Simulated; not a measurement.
Be$_{2}$C:
```xyz
3
Lattice="0.0000 2.1605 2.1605 2.1605 0.0000 2.1605 2.1605 2.1605 0.0000" Properties=species:S:1:pos:R:3 pbc="T T T"
Be     3.2408     3.2408     3.2408
Be     1.0803     1.0803     1.0803
C      0.0000     0.0000     0.0000
```

Relaxed with r²SCAN.

**Question.** Give the optical modes at the zone centre with their infrared and Raman activity from DFPT, DFT-r²SCAN with PAW potentials.

**Answer.** Transverse frequencies, without the LO–TO term; a row sums one degenerate level.

```
ω (cm⁻¹)  degeneracy  IR ((D/Å)²/amu)  Raman (Å⁴/amu)  activity  symmetry
--------  ----------  ---------------  --------------  --------  --------
642                3            92.95               0        IR       T1u
710                3             0.00            0.80     Raman       T2g
```

**Question.** How high does the top mode go among those that the LO–TO term moves?

**Answer.** 955 cm⁻¹ for q along x.

Space group Fm-3m (fluorite or antifluorite type). The r²SCAN relaxation kept the symmetry of its start; phonons on a q-mesh show no instability.

Potentials: the later of the program's two PAW sets.
